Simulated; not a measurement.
An input:

Input:
```yaml
crystal:
  lattice:
    - [2.1875036419, 1.2629558165, 3.845718029]
    - [-2.1875036419, 1.2629558165, 3.845718029]
    - [0.0, -2.525911633, 3.845718029]
  atoms:
    - { symbol: Sb, position: [0.2326776966, 0.2326776966, 0.2326776966] }
    - { symbol: Sb, position: [0.7673223034, 0.7673223034, 0.7673223034] }
kpoints:
  mp_grid: { grid: [11, 11, 11] }
  band_path:
    path:
      - [[0.0, 0.0, 0.0], [0.5, 0.5, 0.5], [0.76143312, 0.23856688, 0.5]]  # Γ-T-H_2
      - [[0.5, -0.23856688, 0.23856688], [0.5, 0.0, 0.0], [0.0, 0.0, 0.0], [0.36928344, -0.36928344, 0.0]]  # H_0-L-Γ-S_0
      - [[0.63071656, 0.0, 0.36928344], [0.5, 0.0, 0.5], [0.0, 0.0, 0.0]]  # S_2-F-Γ
    npoints: 16
basis: { xc_grid: 2 }
hamiltonian:
  xc: pbe
  pseudopotentials: { kind: paw }
scf:
  n_extra_bands: 8
  convergence: { dr2_threshold: 0.0000000001 }
  occupations: { method: gaussian, width: 0.05 }
checkpoint: { write: metal.run }
output:
  forces: true
  stress: true
  eigenvalues: true
  cutoff_correction: 700 eV
  dos:
    e_range: [-15.0, 12.0]
    de: 0.05
    nscf_kmesh: { grid: [17, 17, 17] }
    projected: { site_lists: { cell: [Sb] } }
```

### Question
How many symmetry operations and irreducible k-points will the run report?

### Answer
12 operations, 146 of 1331 k-points.

### Question
With a cutoff of 420 eV, how many plane waves at Γ?

### Answer
1273.

It took around 40 core-seconds (rough) on shared server cores.

Space group R-3m (A7 (α-As type)). The PBE relaxation kept the symmetry of its start. Scalar-relativistic: spin–orbit coupling is off unless named, which matters more the heavier the elements.

Potentials: the later of the program's two PAW sets.

The program is a plane-wave DFT code.
